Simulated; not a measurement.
SiBMo in space group Cmcm (No. 63; Si on 4c, B on 4c, Mo on 4c) at seven volumes, plane-wave PAW r²SCAN, shape and atoms relaxed at each. One row is withheld.

```csv
V (Å³/atom),P (GPa)
9.941,30.10
10.268,18.41
10.596,8.47
10.924,0.01
11.252,-7.18
11.579,?
11.907,-18.42
```

**Question.** Fit the shown pressures and predict the withheld one.

**Answer.** Third-order Birch–Murnaghan: P = (3/2)B₀(x^(7/2) − x^(5/2))[1 + (3/4)(B′ − 4)(x − 1)] with x = (V₀/V)^(2/3). Least squares on the six rows gives V₀ = 10.925 Å³/atom, B₀ = 258.8 GPa, B′ = 4.43. At V = 11.579, x = 0.9620 and P = -13.23 GPa. The run itself gave -13.28 GPa.

The start of the workflow was typed in or built on a structure type; neither database checked (COD, Materials Project) lists it. Its standing as an ambient phase is unchecked. Symmetry was held in the r²SCAN relaxation; its stability against distortions is not shown here. No spin polarisation was allowed.

Potentials: the earlier of the program's two PAW sets. The files were generated under PBE; for other functionals the program regenerates the frozen cores, and for LDA and PBEsol the local potential too.
